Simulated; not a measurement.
The relaxed structure here is a generated cell of ZrRu: the first start was made by placing the elements on the sites of a structure type, and the end was not matched to a known phase here, so it may be hypothetical.

The end point of a relaxation of ZrRu. Level of theory: PBEsol (plane waves to 420 eV, PAW, scalar-relativistic).

```xyz
8
Lattice="5.2799 0.0000 0.0000 0.0000 5.3788 0.0000 0.0000 0.0000 4.9502" Properties=species:S:1:pos:R:3 pbc="T T T"
Ru     1.7094     0.5099     3.7127
Ru     1.7094     2.1795     1.2376
Ru     3.5706     3.1993     3.7127
Ru     3.5706     4.8689     1.2376
Zr     4.3505     0.4230     3.7127
Zr     4.3505     2.2664     1.2376
Zr     0.9295     3.1124     3.7127
Zr     0.9295     4.9558     1.2376
```

### Question
Determine the symmetry and give the standard cell with its independent sites.

### Answer
Space group Pbcm (No. 57); a = 5.280 Å, b = 5.379 Å, c = 4.950 Å, α = 90.00°, β = 90.00°, γ = 90.00°

```tsv
atom	site	symmetry	x	y	z
Ru	4d	..m	0.3237	0.4052	0.2500
Zr	4d	..m	0.1760	0.9214	0.2500
```

### Question
Give the shortest distances between elements (the closest pairs, up to four, under 3.6 Å).

### Answer
Ru–Zr 2.64 Å; Ru–Ru 2.99 Å; Zr–Zr 3.09 Å.

| Item | Result |
|---|---|
| Volume per atom | 17.57 Å³ |
| Band gap | zero (metallic) |
| Density of states at the Fermi level | about 0.52 states/eV/atom (0.05 eV Fermi–Dirac broadening, 9×9×10 k-mesh) |

No spin polarisation in the result.

The run could not lose the symmetry of its start, so the end can be a saddle point.

It was reached from a disturbed copy of a P4/nmm (No. 129) cell (a rocksalt structure distorted along a soft phonon mode), against which it lies -0.07 eV/atom.
